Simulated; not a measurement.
# ThF2 in the CdI2-type structure

Computed with an electronic-structure code (plane waves, PAW, 420 eV cutoff): PBE, scalar-relativistic, no spin polarisation, 12×12×6 k-mesh, Gaussian smearing of 0.05 eV. The datasets are the program's generated set soft_2.

```yaml
crystal:
  lattice:
    - [3.37124, 0.00000, 0.00000]
    - [-1.68562, 2.91958, 0.00000]
    - [0.00000, 0.00000, 6.10490]
  atoms:
    - { symbol: Th, position: [0.00000, 0.00000, 0.00000] }
    - { symbol: F, position: [0.33333, 0.66667, 0.26011] }
    - { symbol: F, position: [0.66667, 0.33333, 0.73989] }
```

The structure was built from a prototype; whether the compound forms in it isn't claimed.

Cell and atoms are those of this level's equilibrium.

Path: Γ–M–K–Γ–A–L–H–A | L–M | H–K, with Γ = (0.000, 0.000, 0.000), M = (0.500, 0.000, 0.000), K = (0.333, 0.333, 0.000), A = (0.000, 0.000, 0.500), L = (0.500, 0.000, 0.500), H = (0.333, 0.333, 0.500) in reciprocal vectors of the calculation's cell.

Q: Is it a metal or an insulator, and if it has a gap, where are the band edges on this path?

A: A metal: bands cross the Fermi level.

Levels between -3 and 5 eV from the Fermi level at the path's named points:
| point | below E_F (eV) | above E_F (eV) |
| --- | --- | --- |
| Γ | -1.02 | 0.35 1.52 2.12 2.12 2.13 2.18 2.18 2.77 2.77 3.42 |
| M | -1.45 | 1.41 1.50 1.67 2.43 2.64 2.79 2.99 3.66 4.33 |
| K |  | 0.71 0.71 0.90 2.10 2.10 2.31 2.85 3.73 3.73 4.45 |
| A | -0.81 | 0.35 2.11 2.11 2.11 2.19 2.19 2.44 2.77 2.77 3.42 3.97 |
| L | -1.44 | 1.41 1.50 1.64 2.39 2.64 2.80 2.99 3.43 4.79 |
| H |  | 0.71 0.71 0.92 2.08 2.08 2.24 2.85 3.74 3.74 4.82 |

A formal count (Th⁴⁺, F⁻) leaves 2 electrons a formula unit beyond the anions' closed shells. They go into the bands above the anion p states, which fits the metal found.

No spin–orbit coupling, a notable omission for heavy elements. Compounds of this kind are often insulators, so the metal found may come from the functional, which lacks a U or exact exchange, or from the structure.

Time and hardware: the PBE single point behind this (3 atoms in its input) took 27 s of wall time on 2 threads (processor not recorded). The program was a development build.
